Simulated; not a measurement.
# Rb₂LiNb₂Te₂O₁₂: field gradients at two levels of theory

Cell: a Materials Project structure (computed, not necessarily an observed phase), taken as it stands.

```xyz
19
Lattice="7.4679 0.0000 0.0000 -3.6082 6.5451 0.0000 -3.7192 -2.1828 6.1353" Properties=species:S:1:pos:R:3 pbc="T T T"
Rb   -3.9547    2.0311    5.6346
Rb    3.8979    2.1338    1.7127
Li   -0.4748   -0.2399    4.8042
Nb   -0.0465    2.1547    3.0644
Nb    1.9129    5.3216    2.8256
Te    1.8457   -1.0505    3.0387
Te   -3.6564   -2.0809    6.0485
O     2.2682   -1.2456    4.9604
O     1.5301    3.5187    2.5536
O    -2.1759   -1.3013    4.9227
O    -1.3404    3.6351    2.6240
O     0.1900    2.7633    4.9407
O     3.6885   -0.5239    2.6310
O    -2.1236    5.7645    1.1190
O    -1.3823    0.8485    3.4346
O     2.4257    5.7852    1.0330
O     1.4327    0.8044    3.5013
O    -0.0313    1.7223    1.0969
O    -3.5927    4.9594    3.4687
```

Atom numbers follow the list; atoms alike are taken as one site, whose name carries the number of the first.

First run. Level of theory: DFT, PBE, plane waves and PAW, scalar-relativistic, 420 eV cutoff, Γ-centred 6×5×5 k-points, Fermi–Dirac smearing 0.05 eV.

| site | atom | V_zz (10²¹ V/m²) | η |
| --- | --- | --- | --- |
| Rb1 | 1 | -2.23 | 0.17 |
| Rb2 | 2 | 8.95 | 0.06 |
| Nb4 | 4 | 4.83 | 0.88 |
| Nb5 | 5 | -3.97 | 0.71 |
| Te6 | 6 | -3.70 | 0.22 |
| Te7 | 7 | 8.15 | 0.69 |
| O8 | 8 | 14.37 | 0.61 |
| O9 | 9 | 1.66 | 0.55 |
| O11 | 11 | 10.90 | 0.12 |
| O12 | 12 | 9.98 | 0.14 |
| O14 | 14 | 15.27 | 0.39 |
| O16 | 16 | 7.72 | 0.21 |
| O17 | 17 | 10.99 | 0.06 |
| O18 | 18 | 10.60 | 0.19 |

Second run. The same atoms and settings, except that the functional is r2SCAN, the cutoff is 500 eV and the mesh is 6×6×6.

Q: What does the second run give?

A: 

```json
{"site": "Rb1", "atom": "1", "V_zz": "-2.26", "η": "0.17", "change of V_zz": "-0.03"}
{"site": "Rb2", "atom": "2", "V_zz": "8.92", "η": "0.05", "change of V_zz": "-0.03"}
{"site": "Nb4", "atom": "4", "V_zz": "4.79", "η": "0.86", "change of V_zz": "-0.04"}
{"site": "Nb5", "atom": "5", "V_zz": "-3.97", "η": "0.60", "change of V_zz": "0.00"}
{"site": "Te6", "atom": "6", "V_zz": "-3.76", "η": "0.21", "change of V_zz": "-0.06"}
{"site": "Te7", "atom": "7", "V_zz": "8.58", "η": "0.68", "change of V_zz": "+0.43"}
{"site": "O8", "atom": "8", "V_zz": "14.78", "η": "0.60", "change of V_zz": "+0.41"}
{"site": "O9", "atom": "9", "V_zz": "1.60", "η": "0.61", "change of V_zz": "-0.06"}
{"site": "O11", "atom": "11", "V_zz": "11.23", "η": "0.12", "change of V_zz": "+0.33"}
{"site": "O12", "atom": "12", "V_zz": "10.39", "η": "0.16", "change of V_zz": "+0.41"}
{"site": "O14", "atom": "14", "V_zz": "15.74", "η": "0.38", "change of V_zz": "+0.47"}
{"site": "O16", "atom": "16", "V_zz": "8.07", "η": "0.21", "change of V_zz": "+0.35"}
{"site": "O17", "atom": "17", "V_zz": "11.31", "η": "0.05", "change of V_zz": "+0.32"}
{"site": "O18", "atom": "18", "V_zz": "11.03", "η": "0.18", "change of V_zz": "+0.43"}
```

The largest change of V_zz is on O14, from 15.27 to 15.74. In per cent, |V_zz| changes by 0 to +1 on Rb, -1 to 0 on Nb, +2 to +5 on Te, +3 to +4 on O (all sites that start above 2). The table leaves out 5 of the 19 sites, with |V_zz| up to 11.41; their tensors move by 0.34 at most along any direction. The statements above cover all sites.

Without spin–orbit coupling the gradients at and beside Te can be off by some per cent, at some sites by more. Semilocal functionals can leave a metal where correlation in the d or f shell opens a gap in the real compound, and that would change the values at and beside Nb. With these PAW files V_zz is typically within 2 to 3 % of all-electron values, but misses above 10 % occur on Li.
For the first run: The largest force is 0.6 eV/Å, so the atoms aren't at the calculated equilibrium and relaxing them would move these values.
For the second run: At this cell the r2SCAN pressure is -6 GPa, so with r2SCAN the cell would shrink if it were relaxed. The entry's cell may itself be off. The largest force is 0.7 eV/Å, so the atoms aren't at the calculated equilibrium and relaxing them would move these values.

Time and hardware: of two timed runs behind this (inputs of 19 atoms), the shorter took 3 min of wall time and the longer 7.6 min, on 2 threads of Arm Neoverse V2. Launch command: `dft run input.yaml --threads 2 --pin off --max-ram 5120MiB --backend cpu --events-out ev --progress --plain --runs-dir out`. The hosts were shared, and the program was a development build.
